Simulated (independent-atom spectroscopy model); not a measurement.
Model calculation of the refractive index n = 1 − δ + i β from Henke atomic scattering factors, independent atoms; the tables cover 30 eV to 30 keV.

The intended calculation: Li₃Cu₅O₈, density 5.385 g/cm³, photon energy 524.9 eV.

Task: This was typed. What does the program do?

```yaml
formula: Li3Cu5O8
density: 5.385   # g/cm3
photon_energy: 0.5249   # eV
```

Result: It refuses the input: photon energy outside the tables. The energy was typed in keV where eV is read. The sound input gives δ = 2.380e-03 and β = 4.701e-04.
